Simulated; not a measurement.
## 14N nuclear quadrupole resonance in SiH7N2F5

Cell: a computed structure from the Materials Project (it need not be an observed phase), taken as it stands.

```cif
data_SiH7N2F5
_symmetry_space_group_name_H-M 'Pc'
_symmetry_Int_Tables_number 7
_cell_length_a 6.3115
_cell_length_b 7.2594
_cell_length_c 8.8040
_cell_angle_alpha 90.000
_cell_angle_beta 134.210
_cell_angle_gamma 90.000
loop_
_atom_site_label
_atom_site_type_symbol
_atom_site_symmetry_multiplicity
_atom_site_Wyckoff_symbol
_atom_site_fract_x
_atom_site_fract_y
_atom_site_fract_z
Si Si 2 a 0.4992 0.2719 0.7479
H3 H 2 a 0.0956 0.9151 0.8761
H4 H 2 a 0.8877 0.9202 0.6140
H5 H 2 a 0.8418 0.9186 0.2246
H6 H 2 a 0.1484 0.9172 0.2708
H11 H 2 a 0.2493 0.5746 0.6101
H12 H 2 a 0.5347 0.5891 0.8684
H13 H 2 a 0.5854 0.5929 0.7063
N17 N 2 a 0.9952 0.0000 0.7472
N19 N 2 a 0.4651 0.5337 0.7322
F21 F 2 a 0.5309 0.0376 0.7622
F23 F 2 a 0.8778 0.2925 0.9454
F24 F 2 a 0.1207 0.2540 0.5496
F25 F 2 a 0.4822 0.2707 0.9343
F26 F 2 a 0.5160 0.2761 0.5609
```

One atom of each set is listed.

Level of theory: DFT, r2SCAN, plane waves and PAW, scalar-relativistic, 500 eV cutoff, Γ-centred 5×3×4 k-points, Fermi–Dirac smearing 0.02 eV.

14N: I = 1, Q = 20.44 mb (year-2017 value). Static lattice, zero field.

Q: Predict the zero-field 14N lines of each site.

A: For I = 1 the lines are ν± = (3/4)|C_Q|(1 ± η/3) and ν₀ = |C_Q|η/2.

| site | atoms | V_zz (10²¹ V/m²) | C_Q (MHz) | η | line frequencies (MHz) |
| --- | --- | --- | --- | --- | --- |
| N17 | 2 | -0.21 | -0.104 | 0.77 | 0.0399, 0.0581, 0.0981 |
| N19 | 2 | -3.53 | -1.75 | 0.13 | 0.111, 1.25, 1.37 |

The largest force is 0.7 eV/Å, so the atoms aren't at the calculated equilibrium and relaxing them would move these values.

The run behind this (30 atoms in its input) took 2.3 min of wall time on one thread of Arm Neoverse V2. The command was `dft run input.yaml --threads 1 --pin off --max-ram 2560MiB --backend cpu --events-out ev --progress --plain --runs-dir out`. The host was shared, so the time is rough. The program was a development build.
